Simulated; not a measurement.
This input for WC-type AcP was spoiled on purpose:

```yaml
crystal:
  lattice:
    - [4.283817767105, -2.886733375442e-11, 0.0]
    - [-2.141908883527, 3.70989501151, 0.0]
    - [0.0, 0.0, 3.9233441313]
  atoms:
    - { symbol: Ac, position: [-3.700743415525e-17, 0.0, 0.0] }
    - { symbol: P, position: [0.6666666666667, 0.3333333333333, 0.5] }
basis:
  ecutwfc: 600
  ecutrho_ratio: 0
kpoints:
  mp_grid: { grid: [10, 10, 10] }
hamiltonian:
  xc: r2scan
scf:
  occupations: { method: gaussian, width: 0.05 }
  max_iter: 60
output:
  forces: true
  stress: true
```

Launched as:
```sh
dft run input.yaml --threads 2 --pin off --max-ram 3072MiB --backend cpu --events-out ev --progress --plain --runs-dir out
```

Problem. What is wrong with it?

Solution. A density cutoff under the waves'. Against the sound input: basis.ecutrho_ratio: 5 → 0 (the cap on iterations is only a precaution).

What the program printed:

```
Error: invalid value for `basis.ecutrho_ratio`: must be in [1, 1024]; got 0
```

The input was refused before any iteration. Run time: 0.12 s on 2 threads of Arm Neoverse N1, on a shared host, peak memory 0.077 GiB. The run before the change (r²SCAN, 600 eV, 10×10×10 mesh) gave:

```tsv
run	P (GPa)	gap on the mesh (eV)	cell moment (μB)	largest force component (eV/Å)
sound	0.1	0.10	–	0.000
```

The start was a prototype's sites filled with these elements, not a measured cell.
